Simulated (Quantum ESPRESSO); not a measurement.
Band energies of MoSe$_{2}$ monolayer at -3 % biaxial strain

```
MoSe2
1.0
    3.17035     0.00000     0.00000
   -1.58517     2.74560     0.00000
    0.00000     0.00000    16.30000
Se Mo
2 1
Direct
  0.00000   0.00000   0.89569
  0.00000   0.00000   0.10431
  0.33333   0.66667   0.00000
```

PBE (stringent potentials; Quantum ESPRESSO, PseudoDojo norm-conserving, 104 Ry, without SOC); path ΓMKΓ; energies in eV from the valence-band maximum.

```
k (1/Å)  point  band 27  band 28  band 29  band 30  band 31  band 32  band 33  band 34
-------  -----  -------  -------  -------  -------  -------  -------  -------  -------
0.00         Γ    -1.96    -1.96    -0.88    -0.88    -0.75     3.26     3.26     3.46
0.11              -2.06    -1.92    -0.94    -0.86    -0.74     3.12     3.23     3.32
0.34              -2.76    -1.60    -1.39    -1.00    -0.77     2.22     2.61     2.98
0.46              -3.24    -1.67    -1.36    -1.26    -0.88     1.85     2.59     2.72
0.69              -3.96    -2.21    -1.85    -1.20    -0.82     1.77     2.35     3.00
0.80              -4.00    -2.43    -2.05    -1.20    -0.60     1.97     2.28     3.27
1.03              -4.04    -2.68    -2.25    -0.91    -0.36     2.32     2.46     3.63
1.14         M    -4.05    -2.71    -2.27    -0.84    -0.33     2.34     2.57     3.68
1.25              -4.03    -2.80    -2.24    -1.09    -0.29     2.32     2.64     3.76
1.36              -3.97    -2.99    -2.21    -1.66    -0.25     2.26     2.79     3.51
1.58              -3.88    -3.28    -3.01    -2.29    -0.14     2.08     2.63     3.13
1.69              -4.07    -3.39    -3.31    -2.38    -0.05     1.97     2.41     3.28
1.80         K    -4.31    -3.45    -3.30    -2.43     0.00     1.92     2.35     3.35
1.90              -4.12    -3.44    -3.32    -2.38    -0.05     1.96     2.39     3.29
1.99              -3.79    -3.38    -3.38    -2.23    -0.17     2.01     2.47     3.14
2.18              -3.62    -3.49    -2.80    -1.76    -0.46     1.82     2.64     2.82
2.37              -3.81    -3.36    -2.04    -1.28    -0.61     1.46     2.54     2.58
2.47              -3.67    -3.11    -1.71    -1.09    -0.70     1.46     2.44     2.48
2.65              -3.18    -2.19    -1.44    -0.86    -0.83     1.80     2.41     2.60
2.75              -2.88    -1.72    -1.56    -0.82    -0.78     2.10     2.49     2.83
2.94              -2.23    -1.85    -1.07    -0.84    -0.74     2.93     2.93     3.28
3.13         Γ    -1.96    -1.96    -0.88    -0.88    -0.75     3.26     3.26     3.46
```

The PBE gap is indirect, 1.46 eV, from K to 50 % of the way from K to Γ; the smallest direct gap is 1.92 eV. The valence-band maximum lies 5.14 eV below the vacuum level.

Spin-orbit splittings are left out.

Geometry strained from the cell relaxed with PBEsol, atoms relaxed again.
